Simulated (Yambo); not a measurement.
Yambo run on Ga3AlN4 (space group Pm, No. 6). The wavefunctions come from this Quantum ESPRESSO step (PBE, PseudoDojo stringent norm-conserving files, scalar-relativistic):

```
&CONTROL
  calculation = 'nscf'
  pseudo_dir = './pseudo'
  outdir = './out'
/
&SYSTEM
  ibrav = 0
  nat = 8
  ntyp = 3
  ecutwfc = 114.0
  ecutrho = 456.0
  occupations = 'fixed'
  force_symmorphic = .true.
  nbnd = 317
/
&ELECTRONS
  conv_thr = 8e-09
  diago_full_acc = .true.
  diago_thr_init = 1e-08
/
ATOMIC_SPECIES
N 14.0070 N.upf
Al 26.9815 Al.upf
Ga 69.7230 Ga.upf
CELL_PARAMETERS angstrom
  5.143164813000   0.000000000000  -0.000255520000
  0.000000000000   3.165703312000   0.000000000000
 -0.003983510000   0.000000000000   5.479616958000
ATOMIC_POSITIONS crystal
N   0.119609284700   0.500000000000   0.340180605400
N   0.117595846100   0.000000000000   0.826290612100
N   0.620291914300   0.000000000000   0.166152300800
N   0.631304756300   0.500000000000   0.667322055100
Al   0.000656526400   0.500000000000   0.667418685200
Ga   0.499103931000   0.500000000000   0.335037859700
Ga   0.499051695200   0.000000000000   0.831414190000
Ga   0.999786046000   0.000000000000   0.166183691800
K_POINTS automatic
2 4 2 0 0 0
```

Yambo input:

```
rim_cut
gw0
dyson
el_el_corr
HF_and_locXC
ppa
em1d
RandQpts= 1000000
RandGvec= 1 Ry
EXXRLvcs= 114 Ry
VXCRLvcs= 456 Ry
Chimod= "HARTREE"
% BndsRnXp
 13 | 316 |
%
NGsBlkXp= 12 Ry
% LongDrXp
 1.0 | 1.0 | 1.0 |
%
PPAPntXp= 27.2114 eV
% GbndRnge
 1 | 316 |
%
GTermKind= "BG"
DysSolver= "n"
ExtendOut
% QPkrange
 1 | 1 | 43 | 44 |
 6 | 6 | 43 | 44 |
 8 | 8 | 43 | 44 |
 11 | 11 | 43 | 44 |
%
```

k points by index: 1 = Γ, 6 = (0, -0.5, -0.5), 8 = (-0.5, 0, -0.5), 11 = (-0.5, -0.5, 0).

Resulting energies as the program prints them:

```
#    K-point    Band    Eo [eV]    E [eV]    E-Eo [eV]    Vxc [eV]    Vnlxc [eV]    Sc|Eo [eV]    Sc|E [eV]    dSc/dw|Eo [eV]    Re(Z)    Im(Z)
#
    1    43    0.000000    -0.566089    -0.566089    -18.76453    -22.27162    2.792051    2.940998    -7.158653    0.791717    -0.001136
    1    44    2.445337    2.938226    0.492888    -13.95280    -9.585278    -3.763978    -3.874632    -6.108060    0.816681    -0.001005
    6    43    -0.853199    -1.528401    -0.675202    -17.82097    -21.60594    2.931896    3.109764    -7.167258    0.791518    -0.001167
    6    44    4.988802    5.448129    0.459327    -11.89208    -7.081784    -4.261559    -4.350974    -5.296147    0.837078    -0.941503E-3
    8    43    -1.082825    -1.817332    -0.734507    -17.53672    -21.43749    2.973363    3.166259    -7.145315    0.792024    -0.001170
    8    44    5.430158    6.053462    0.623305    -13.55949    -8.496848    -4.300856    -4.439337    -6.044756    0.818235    -0.001038
    11    43    -1.396278    -2.099838    -0.703560    -17.26014    -21.10283    2.952988    3.139129    -7.198289    0.790804    -0.001199
    11    44    5.831438    6.445157    0.613720    -12.97621    -7.874566    -4.357153    -4.487925    -5.797348    0.824368    -0.001020
```
(The two width columns are left out.) Convergence of these settings isn't established.

Spin-orbit coupling is not included.

Geometry relaxed with PBEsol.

The structure is a Materials Project entry; no match was found in the copy of COD used, and its stability was not checked.
